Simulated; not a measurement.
K2FeCoC6N6:
```
K2FeCoC6N6
1.0
    0.00000     5.03615     5.03615
    5.03615     0.00000     5.03615
    5.03615     5.03615     0.00000
K Fe Co C N
2 1 1 6 6
Cartesian
  7.55422   7.55422   7.55422
  2.51807   2.51807   2.51807
  0.00000   0.00000   0.00000
  5.03615   5.03615   5.03615
  5.03615   8.18923   5.03615
  5.03615   1.88306   5.03615
  1.88306   5.03615   5.03615
  8.18923   5.03615   5.03615
  5.03615   5.03615   8.18923
  5.03615   5.03615   1.88306
  7.01203   5.03615   5.03615
  3.06027   5.03615   5.03615
  5.03615   7.01203   5.03615
  5.03615   3.06027   5.03615
  5.03615   5.03615   7.01203
  5.03615   5.03615   3.06027
```
The run started spin-polarised and ended ferromagnetic with low-spin Co: 1 μB per cell, mostly on Co, with ↓ the majority spin.

Relaxed with PBE. Special points in fractions of this cell's reciprocal vectors: Γ (0.000, 0.000, 0.000); X (0.500, 0.000, 0.500); U (0.625, 0.250, 0.625); K (0.375, 0.375, 0.750); L (0.500, 0.500, 0.500); W (0.500, 0.250, 0.750).

Q: List the band energies nearest the Fermi level at these points for the unnamed program at the PBE level (PAW).

A: In eV from the Fermi level; about four levels below and three above (degenerate sets whole), none deeper than 8.9 eV; points with the same levels are listed once.

```
k                                  below                above
---  -----------------------------------  -------------------
Γ ↑  -2.59 -2.59 -2.59 -0.89 -0.89 -0.89       1.18 1.18 2.17
X ↑        -1.54 -1.54 -1.20 -1.20 -0.91       1.18 1.36 2.72
U ↑              -1.62 -1.21 -1.20 -1.05       1.30 1.35 2.78
L ↑        -1.75 -1.75 -1.34 -1.34 -1.31  1.43 1.43 2.76 2.76
W ↑              -1.54 -1.20 -1.12 -1.12       1.31 1.33 2.84
Γ ↓        -1.21 -1.21 -1.21 -0.13 -0.13       2.17 2.78 2.78
X ↓        -1.55 -1.55 -1.22 -0.13 -0.01       2.68 3.03 3.05
U ↓              -1.55 -1.36 -0.03 -0.01       2.72 2.90 3.04
L ↓        -1.80 -1.80 -1.77 -1.77 -1.76  0.08 0.08 2.74 2.74
W ↓              -1.55 -1.43 -1.43 -0.04       0.00 2.77 2.86
```

Space group Fm-3m. The workflow started from a Materials Project entry (that database holds measured and hypothetical structures alike); the Crystallography Open Database files this formula in space group No. 225, but the cells were not matched. Whether it is the stable phase at ambient conditions was not checked. Symmetry was held in the PBE relaxation; whether a distortion lowers the energy is not shown. The final state is ferromagnetic, chosen from 2 collinear starts compared on coarse meshes (both gave this low-spin state, up to reversal of all spins), not a proven ground state; high-spin Co(II), usual in such cyanides, was not tried. No Hubbard U is applied.

Potentials: the later of the program's two PAW sets.
